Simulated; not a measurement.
GaScZnO$_{4}$:
```xyz
7
Lattice="3.2409 0.0000 0.0000 -1.6205 2.8067 0.0000 0.0000 0.0000 40.0000" Properties=species:S:1:pos:R:3 pbc="T T F"
O      0.0000     0.0000    23.5147
Ga     0.0000     1.8712    17.0516
O      0.0000     1.8712    18.8797
Zn     1.6205     0.9356    23.3786
O      1.6205     0.9356    20.9458
Sc     0.0000     0.0000    20.1501
O      0.0000     0.0000    16.4853
```
The layer is periodic in x and y and isolated along z.

Relaxed with PBE.

Q: Decompose the optical modes at Γ and say which are infrared and Raman allowed.

A: Point group 3m: 6A1 + 6E. Infrared: A1, E. Raman: A1, E.

Q: Assign frequencies (DFPT, plane-wave PAW PBE).

A: E 47, A1 65, E 88, A1 228, A1 243, E 262, A1 407, E 436, E 444, A1 485, E 534, A1 712 cm⁻¹.

Space group P3m1 (InGaZnO4 single slab-type). The layer was typed in or built on a layer type; whether it exists free-standing was not checked. The cell was relaxed with PBE under the symmetry of its start; its stability against distortions is not shown here. The run is not spin-polarised. As this level gives no gap, phonon frequencies hold no LO–TO term and depend on the k-mesh and smearing (Fermi–Dirac, 0.1 eV here).

Potentials: the later of the program's two PAW sets.
